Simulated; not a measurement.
CoPtW in space group P3m1 (No. 156; Co on 1a, Pt on 1b, W on 1c), r²SCAN in a plane-wave PAW code, all energies at zero smearing, with the estimated change up to a 700 eV cutoff added, with one set of potentials and settings (totals compare only within such a set). Cell of 3 atoms (1 Co, 1 Pt, 1 W): -28067.634 eV.

```json
[
 {"element": "Co", "reference phase": "Fm-3m, 1 atoms in the cell, spin-polarised", "E (eV/atom)": "-5131.5563"},
 {"element": "Pt", "reference phase": "Fm-3m, 1 atoms in the cell", "E (eV/atom)": "-12538.2501"},
 {"element": "W", "reference phase": "Im-3m, 1 atoms in the cell", "E (eV/atom)": "-10398.2538"}
]
```

Formation energy per atom, worked out: (-28067.634 − 1×(-5131.5563) − 1×(-12538.2501) − 1×(-10398.2538))/3 = 0.142 eV/atom (14 kJ per mol of atoms), at 0 K, without zero-point energy or fitted corrections.

The start of the workflow was typed in or built on a structure type; neither database checked (COD, Materials Project) lists it. Whether it is the stable phase at ambient conditions was not checked. The r²SCAN relaxation kept the symmetry of its start; its stability against distortions is not shown here. The final state is ferromagnetic, the only order run, not a proven ground state. Other orbital occupations within this spin state were not tried. The references are the lowest solids computed at this level, not always the standard phases. Spin–orbit coupling is left out wherever it is not named.

Potentials: the earlier of the program's two PAW sets.
